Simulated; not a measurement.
**A decomposition energy, worked out: Sn2PbSe3**

Method: DFT PBE, scalar-relativistic, plane waves, PAW. Settings: cutoff 420 eV, Γ-centred meshes spaced at most about 0.3 Å⁻¹ (2π included), Gaussian smearing. No spin polarisation.

Formation energies are uncorrected and refer to the elements' standard structures at the same level. The references include grey tin.

All energies are static (0 K, no zero-point motion). Weakly bound directions are ill-defined at this level, which has no dispersion term (Sn2PbSe3 C2/m, SnSe Pnma). Spin–orbit coupling, which can matter for Pb, is left out. The reference form of Se is held partly by dispersion forces, which this level lacks.

A trial structure of Sn2PbSe3 (reached from: Pb/Sn ordered on a cell of PbSe; relaxed: space group C2/m (No. 12), a = 14.893 Å, b = 4.311 Å, c = 12.952 Å, β = 124.5°) has a formation energy of -0.454 eV/atom. At its composition the lowest mixture among the elements and 7 reference phases computed alike (others may be missing) consists of these:

```tsv
phase	source	ΔE_f (eV/atom)
PbSe (Fm-3m)	Materials Project	-0.565
SnSe (Pnma)	COD	-0.439
```

Q: Write the balanced decomposition and find its energy per atom, per formula unit and per mole of formula units.

A: Balancing Sn, Pb and Se gives Sn2PbSe3 → PbSe + 2 SnSe. The left side holds 6 atoms, and the products take 2/6 (PbSe) and 4/6 (SnSe) of them. The mixture therefore lies at 2/6 × (-0.565) + 4/6 × (-0.439) = -0.481 eV/atom. The reaction energy is -0.481 − (-0.454) = -0.027 eV/atom. Times 6 atoms that is -0.162 eV per Sn2PbSe3, and times 96.485 it is -16 kJ per mole of Sn2PbSe3. Decomposition is downhill, so the trial structure is unstable against this mixture. A margin this small is within the errors of the functional.
